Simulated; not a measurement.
Q: InSb (wurtzite, P6_3mc) is relaxed with DFT-PBEsol with PAW potentials. What lattice parameters of the conventional cell result?

A: a = 4.597 Å, c = 7.566 Å.

Q: Give the free coordinates with the occupied sites.

A: In one choice of origin and axes:

```
atom  site  symmetry       x       y       z
----  ----  --------  ------  ------  ------
In      2b       3m.  0.3333  0.6667  0.0004
Sb      2b       3m.  0.3333  0.6667  0.3746
```

Q: Is it a metal or does it have a gap at this level?

A: No gap at this level.

The start of the workflow was typed in or built on a structure type; neither database checked (COD, Materials Project) lists it. It is not the phase usual at ambient conditions (space group No. 216). Symmetry was held in the PBEsol relaxation; of distortions, only those at the zone centre were tested. Scalar-relativistic: spin–orbit coupling is off unless named, which matters more the heavier the elements.

Potentials: the earlier of the program's two PAW sets. The files were generated under PBE; for other functionals the program regenerates the frozen cores, and for LDA and PBEsol the local potential too.
